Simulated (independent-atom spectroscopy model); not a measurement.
Model calculation of the angle-resolved photoelectron peak ratio of a uniform film on a substrate, with effective attenuation lengths from TPP-2M inelastic mean free paths (nominal band gaps) corrected for elastic scattering by the single-scattering albedo, Dirac-Hartree-Slater cross sections, magic-angle geometry in the dipole approximation. Angles are from the surface normal. Film WSe₂ (8.74 g/cm³) on SiC (3.21 g/cm³), photon energy 9251.7 eV, peaks W 3p3/2 (film) and Si 1s (substrate).

Attenuation lengths: 7.93 nm for the film peak in the film, 8.37 nm for the substrate peak in the film and 11.2 nm in the substrate.

Question: The model is R = R∞·[1 − exp(−d/(L_f cos θ))]/exp(−d/(L_s cos θ)), with L_f and L_s the lengths of the film and substrate peaks in the film, and R∞ = 1.098 the ratio of the two bulk signals. How thick is the film?

| emission angle (°) | film/substrate ratio |
| --- | --- |
| 0 | 30.2 |
| 10 | 31.8 |
| 20 | 37.6 |
| 30 | 51.3 |
| 40 | 85.5 |
| 45 | 123 |
| 50 | 199 |

Answer: d = 28 nm. At normal emission 1 − exp(−d/L_f) = 0.971 and exp(−d/L_s) = 0.0353, which gives R ≈ 30.2.
